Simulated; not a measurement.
BAs:
```
BAs
1.0
    0.00000     2.39195     2.39195
    2.39195     0.00000     2.39195
    2.39195     2.39195     0.00000
As B
1 1
Direct
  0.75000   0.75000   0.75000
  0.00000   0.00000   0.00000
```

This is the r²SCAN-relaxed structure.

**Question.** All from DFT-r²SCAN with PAW potentials, unless another level is named. Give the static dielectric constant ε0 (ions relaxed, cell fixed).

**Answer.** 9.37.

**Question.** Next, the Bader charges?

**Answer.** As -0.21, B +0.21 e.

Space group F-43m (zinc blende). The cell was relaxed with r²SCAN under the symmetry of its start; phonons on a q-mesh show no instability. Scalar-relativistic: spin–orbit coupling is off unless named, which matters more the heavier the elements.

Potentials: the later of the program's two PAW sets.
